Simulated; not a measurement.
# Run, PaBr₃O

The input, for the program (plane waves, PAW):

```yaml
crystal:
  lattice:
    - [0.0, 3.92055, 0.0]
    - [8.563732, -1.960275, 0.0]
    - [3.795266, 0.0, -8.658186]
  atoms:
    - { symbol: O, position: [0.731, 0.462, 0.579] }
    - { symbol: O, position: [0.269, 0.538, 0.421] }
    - { symbol: Pa, position: [0.196, 0.392, 0.6849] }
    - { symbol: Pa, position: [0.804, 0.608, 0.3151] }
    - { symbol: Br, position: [0.33, 0.66, 0.7505] }
    - { symbol: Br, position: [0.67, 0.34, 0.2495] }
    - { symbol: Br, position: [0.6169, 0.2338, 0.9341] }
    - { symbol: Br, position: [0.3831, 0.7662, 0.0659] }
    - { symbol: Br, position: [0.0479, 0.0958, 0.6497] }
    - { symbol: Br, position: [0.9521, 0.9042, 0.3503] }
  symmetry: { tolerance: 0.0003 }
kpoints:
  mp_grid: { grid: [7, 7, 3], shift: [0, 0, 0] }
  band_path:
    path:
      - [0.0, 0.0, 0.0]
      - [0.53123253, -0.26561627, 0.0]
      - [0.46876747, -0.73438373, 0.0]
      - [0.0, -0.5, 0.0]
      - [0.0, 0.0, 0.0]
      - [0.0, -0.5, -0.5]
      - [0.4914849, -0.74574245, -0.5]
      - [0.5085151, -0.25425755, -0.5]
      - [0.0, 0.0, -0.5]
      - [0.0, 0.0, 0.0]
      - [0.5, -0.5, -0.5]
    npoints: 6
magnetization:
  spin_polarized: false
scf:
  occupations: { method: fermi_dirac, width: 0.0157 }
  lower_state_search: "off"
  max_iter: 200
hamiltonian:
  pseudopotentials: { kind: paw }
  xc: r2scan
basis:
  ecutwfc: 500
  fft_grid_basis: typed
output:
  forces: true
  stress: true
  eigenvalues: true
  bader: true
  populations: true
  elf: true
  write_potential: true
  volumetric_format: npy
  dos:
    e_range: [-12, 8]
    de: 0.05
    projected: { site_lists: { Br: [Br], O: [O], Pa: [Pa] } }
checkpoint:
  read: saved_state
```

The saved state is an earlier solution for the same cell, perhaps on another mesh. 

Excerpt of what it printed:

```
band count auto-derived: 58, from the close of a first SCF at 50 (N_el = 80.0; filled up to band 40; 50 by the electrons, moments and atoms)
Pseudopotentials: kind: paw
Pseudopotential: O, paw, valence charge 6, recommended cutoff 500 eV (meta_gga), O.paw
Pseudopotential: Pa, paw, valence charge 13, recommended cutoff 500 eV (meta_gga), Pa.paw
Pseudopotential: Br, paw, valence charge 7, recommended cutoff 500 eV (meta_gga), Br.paw
Functional definition: r2SCAN
  exchange = r2scan_x(k0 = k0, k1 = k1, a1 = a1)
  correlation = r2scan_c
Crystal: 10 atoms, lattice volume = 290.695 Å³
Basis set: ecut = 500 eV, 7363 PW (Γ), exchange–correlation on 120×288×288 points (64 copies of the dense FFT grid, shifted against one another)
Bands: 50, of which v1, the nominal top of the filled ones, is band 40 counted from 1 (39 counted from 0)
Symmetry: 4 space group operations
Space group: C2/m (ITA 12), of the structure as read, at distance tolerance 2.0e-3 Å
k-points: 44 of 147
Initial density: read from a saved state, or passed on in memory by an earlier SCF of this step, an earlier step, the calling program or the single point that the run made first
Functional: x = r2scan, c = r2scan; τ floored in thin density (d = 2e-4 eV/Å³)
SCF iter   1: F=-45226.9874 eV  Δρ=7.66e-4  dr2=2.39e-3  dr2_τ=3.43e-2
SCF iter   2: F=-45226.9909 eV  Δρ=4.60e-4  dr2=8.13e-4  dr2_τ=1.20e-4
SCF iter   3: F=-45226.9914 eV  Δρ=2.65e-4  dr2=1.52e-4  dr2_τ=4.13e-5
SCF iter   4: F=-45226.9914 eV  Δρ=1.22e-4  dr2=5.51e-5  dr2_τ=7.11e-6
SCF iter   5: F=-45226.9915 eV  Δρ=3.90e-5  dr2=1.11e-5  dr2_τ=2.68e-7
SCF iter   6: F=-45226.9915 eV  Δρ=1.65e-5  dr2=1.55e-6  dr2_τ=1.08e-7
SCF iter   7: F=-45226.9915 eV  Δρ=4.63e-6  dr2=1.48e-7  dr2_τ=4.66e-9
SCF iter   8: F=-45226.9915 eV  Δρ=1.12e-6  dr2=8.41e-9  dr2_τ=2.68e-10
SCF iter   1: F=-45226.9915 eV  Δρ=1.29e-6  dr2=1.87e-8  dr2_τ=3.37e-10
SCF iter   2: F=-45226.9915 eV  Δρ=1.27e-6  dr2=1.07e-8  dr2_τ=6.08e-10
Free energy (F): -45226.9915 eV
Harris-Foulkes:  -45226.9915 eV  (|F-HF|=6.47e-9)
Internal energy: -45226.9915 eV  (E = F + TS)
E sigma→0 (E₀):  -45226.9915 eV
Fermi energy:    4.5061 eV
--- Per-component energies (eV) ---
  E_band       = -446.5551
  E_kinetic    = 1657.6273
  E_local      = -5772.7333  (includes V_loc(G=0)·N_el)
  E_nonlocal   = 877.1253
  E_hartree    = 2171.6704
  E_xc         = -2094.9393
  E_vxc        = -1291.5490  (∫ρ·V_xc dr)
  E_paw        = -38903.9202  (= ΣΔE_a)
  E_vpaw       = -328.9917  (= ΣTr[D̂ρ^β])
  E_aug_tail   = 0.0020  (compensation charges beyond the density's cutoff)
  E_vtau       = 68.6280  (kinetic-family band-sum trace: ∫τ·v_τ [+ j·A + Jᵃ·Aᵃ] dr)
  E_ewald      = -3161.2045
  E_core_change = -0.6192  (= ΣΔE_core)
  E_smearing   =  0.0000  (= −TS)
--- Forces (eV/Å), atoms counted from 1 ---
  atom   1  O     -0.0667     0.0000    -0.7451
  atom   2  O      0.0667     0.0000     0.7451
  atom   3  Pa    -0.8462     0.0000     0.0907
  atom   4  Pa     0.8462     0.0000    -0.0907
  atom   5  Br     0.5311     0.0000     0.0108
  atom   6  Br    -0.5311     0.0000    -0.0108
  atom   7  Br    -0.0007     0.0000     0.3004
  atom   8  Br     0.0007     0.0000    -0.3004
  atom   9  Br     0.1618     0.0000    -0.0333
  atom  10  Br    -0.1618     0.0000     0.0333
--- Stress (GPa, compression-positive) ---
        2.1362       0.0000      -0.9021
        0.0000       2.7885       0.0000
       -0.9021       0.0000       0.6959
  P = ⅓ Tr σ = 1.8736 GPa (18.736 kbar)
--- Löwdin populations: 10 sites ---
  site symbol       q [e]
     0      O      6.3520
     1      O      6.3520
     2     Pa     12.5001
     3     Pa     12.5001
     4     Br      6.9587
     5     Br      6.9587
     6     Br      7.0058
     7     Br      7.0058
     8     Br      7.0366
     9     Br      7.0366
  spilling = 0.0037 (of n_electrons = 80.0000)
```

Origin: a database entry at a rescaled volume.

The run behind this (10 atoms in its input) took 5.8 min (wall time) on one thread (processor not recorded). The program was a development build.
